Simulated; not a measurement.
An input:

Input:
```yaml
crystal:
  lattice:
    - [-2.15526, 2.15526, 3.01148]
    - [2.15526, -2.15526, 3.01148]
    - [2.15526, 2.15526, -3.01148]
  atoms:
    - { symbol: In, position: [0.0, 0.0, 0.0] }
    - { symbol: As, position: [0.25, 0.75, 0.5] }
kpoints:
  mp_grid: { grid: [8, 8, 8] }
basis: { xc_grid: 2 }
hamiltonian:
  xc: pbe
  pseudopotentials: { paw: { folder: ./paw }, kind: paw }
scf:
  occupations: { method: gaussian, width: 0.05 }
relax:
  f_tol: 0.02
  max_steps: 150
  cell: {}
output: { eigenvalues: true }
```

### Question
How many symmetry operations and irreducible k-points will the run report?

### Answer
8 operations, 59 of 512 k-points.

### Question
With a cutoff of 420 eV, how many plane waves at Γ?

### Answer
1067.

It took roughly 30 core-seconds on shared server cores.

Space group I-4m2 (zinc blende with a slight tetragonal strain in the starting cell). Symmetry was held in the PBE relaxation.

Potentials: the earlier of the program's two PAW sets.

The program is a plane-wave DFT code.
